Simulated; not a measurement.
HfBrN:
```yaml
crystal:
  lattice:
    - [3.56214, 0.00000, 0.00000]
    - [0.00000, 4.10158, 0.00000]
    - [0.00000, 0.00000, 8.78087]
  atoms:
    - { symbol: Hf, position: [0.50000, 0.00000, 0.09815] }
    - { symbol: Hf, position: [0.00000, 0.50000, 0.90185] }
    - { symbol: Br, position: [0.50000, 0.50000, 0.66566] }
    - { symbol: Br, position: [0.00000, 0.00000, 0.33434] }
    - { symbol: N, position: [0.50000, 0.50000, 0.03450] }
    - { symbol: N, position: [0.00000, 0.00000, 0.96550] }
```

Relaxed with r²SCAN+D4. Special points in fractions of this cell's reciprocal vectors: Γ (0.000, 0.000, 0.000); X (0.500, 0.000, 0.000); S (0.500, 0.500, 0.000); Y (0.000, 0.500, 0.000); Z (0.000, 0.000, 0.500); U (0.500, 0.000, 0.500); R (0.500, 0.500, 0.500); T (0.000, 0.500, 0.500).

List the band energies nearest the valence-band maximum at these points for DFT-r²SCAN+D4 with PAW potentials.

In eV from the valence-band maximum; about four levels below and three above (degenerate sets whole), none deeper than 8.9 eV; points with the same levels are listed once.

```csv
k,below,above
Γ,-1.74 -1.74 -1.50 -0.65 0.00,2.52 3.68 3.95
X,-1.33 -1.33 -1.30 -1.30,4.38 4.38 4.53 4.53
S,-2.03 -2.03 -1.74 -1.74,3.90 3.90 3.92 3.92
Y,-2.04 -2.04 -1.30 -1.30,3.54 3.54 4.72 4.72
Z,-1.65 -1.33 -0.78 -0.02,2.52 3.64 3.99
U,-1.33 -1.33 -1.30 -1.30,4.20 4.20 4.55 4.55
R,-1.87 -1.87 -1.77 -1.77,3.93 3.93 3.95 3.95
T,-1.47 -1.47 -1.29 -1.29,3.58 3.58 4.38 4.38
```

Space group Pmmn. The workflow started from a Materials Project entry (that database holds measured and hypothetical structures alike); the Crystallography Open Database files this formula in space group No. 59, but the cells were not matched. Whether it is the stable phase at ambient conditions was not checked. The cell was relaxed with r²SCAN+D4 under the symmetry of its start; its stability against distortions is not shown here. No spin polarisation was allowed. Scalar-relativistic: spin–orbit coupling is off unless named, which matters more the heavier the elements.

Potentials: the later of the program's two PAW sets.
